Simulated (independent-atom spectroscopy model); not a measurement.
## Ag₃Sb: photoelectron survey

Material: Ag₃Sb, density 9.822 g/cm³ (from a cell in the Crystallography Open Database). Simulated without chemical shifts from Dirac-Slater cross sections, dipole angular factors and TPP-2M paths; analyser transmission is flat. The TPP-2M gap parameter is set to 0, which shortens the paths if the solid is an insulator. Listed are full shells bound by more than 14 eV, with kinetic energy above 150 eV and area above 1 % of the strongest (a doublet is listed only if both partners pass the cuts on binding and kinetic energy, and then whole if its stronger partner passes 1 %); Auger lines and the 2s levels of N, O and F are left out, and shallow levels are bands in real solids.

Conditions: photon energy 1486.7 eV, 90° between source and analyser.

```csv
binding energy (eV),assignment,relative intensity
32.1,Sb 4d5/2,7.2
33.3,Sb 4d3/2,5.1
58.3,Ag 4p3/2,17.0
63.7,Ag 4p1/2,8.7
95.6,Sb 4p,11.7
97.0,Ag 4s,8.3
153.2,Sb 4s,3.5
368.3,Ag 3d5/2,100.0
374.0,Ag 3d3/2,69.0
528.2,Sb 3d5/2,45.4
537.5,Sb 3d3/2,31.2
573.0,Ag 3p3/2,71.9
603.8,Ag 3p1/2,34.8
719.0,Ag 3s,25.0
766.4,Sb 3p3/2,24.2
812.7,Sb 3p1/2,11.1
940.0,Sb 3s,7.5
```
